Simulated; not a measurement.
## Property card for two-dimensional Mo$_{2}$CH$_{2}$O$_{2}$

Mo$_{2}$CH$_{2}$O$_{2}$:
```xyz
7
Lattice="2.9554 0.0000 0.0000 -1.4777 2.5595 0.0000 0.0000 0.0000 41.0000" Properties=species:S:1:pos:R:3 pbc="T T F"
H      0.0000     0.0000    16.8579
O      0.0000     0.0000    17.8280
Mo     1.4777     0.8532    19.2498
C      0.0000     0.0000    20.5000
Mo     0.0000     1.7063    21.7502
O      0.0000     0.0000    23.1720
H      0.0000     0.0000    24.1421
```
Free-standing layer in the xy plane with vacuum along z and no interaction between images.

Method: plane-wave PAW r²SCAN+D4. Lattice and atoms are relaxed at this level; other levels are named.

Structure:

```
Quantity                                     Value
-------------------------------------  -----------
In-plane lattice                       a = 2.955 Å
Distance between the outermost nuclei       7.28 Å
```

Electronic structure:

```
Quantity                         Value
----------------------------  --------
Electronic character          metallic
Work function                  1.97 eV
Gap with spin–orbit coupling      none
```

Charges:

```
Property                                                Value
-------------  ----------------------------------------------
Bader charges  H +0.515, O -1.23, Mo +1.42, C -1.41 e
```

Space group P-3m1 (M2XT2 MXene (hcp sites)-type). The layer was typed in or built on a layer type; whether it exists free-standing was not checked. Symmetry was held in the r²SCAN+D4 relaxation; whether a distortion lowers the energy is not shown. The run is not spin-polarised. No Hubbard U is applied. Scalar-relativistic: spin–orbit coupling is off unless named, which matters more the heavier the elements.

Potentials: the later of the program's two PAW sets.
